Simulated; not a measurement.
Re:
```cif
data_Re8
_chemical_formula_sum 'Re8'
_space_group_name_H-M_alt 'P-6m2'
_space_group_IT_number 187
_space_group_name_Hall 'P -6 2'
_cell_length_a 2.75138
_cell_length_b 2.75138
_cell_length_c 17.76254
_cell_angle_alpha 90.000
_cell_angle_beta 90.000
_cell_angle_gamma 120.000
loop_
_atom_site_label
_atom_site_type_symbol
_atom_site_symmetry_multiplicity
_atom_site_Wyckoff_symbol
_atom_site_fract_x
_atom_site_fract_y
_atom_site_fract_z
_atom_site_occupancy
Re1 Re 2 g 0.00000 0.00000 0.37499 1
Re2 Re 2 h 0.33333 0.66667 0.25034 1
Re3 Re 2 g 0.00000 0.00000 0.12509 1
Re4 Re 1 c 0.33333 0.66667 0.00000 1
Re5 Re 1 f 0.66667 0.33333 0.50000 1
```

This is the PBEsol-relaxed structure.

Q: All from the unnamed program at the PBEsol level (PAW), unless another level is named. Give the highest zone-centre frequency.

A: 179 cm⁻¹.

Q: And the bulk modulus (Birch–Murnaghan fit)?

A: 391 GPa.

The start of the workflow was typed in or built on a structure type; neither database checked (COD, Materials Project) lists it. It is not the phase usual at ambient conditions (space group No. 194). The PBEsol relaxation kept the symmetry of its start; its stability against distortions is not shown here. The run is not spin-polarised. As this level gives no gap, phonon frequencies hold no LO–TO term and depend on the k-mesh and smearing (Fermi–Dirac, 0.1 eV here). Scalar-relativistic: spin–orbit coupling is off unless named, which matters more the heavier the elements.

Potentials: the earlier of the program's two PAW sets. The files were generated under PBE; for other functionals the program regenerates the frozen cores, and for LDA and PBEsol the local potential too.
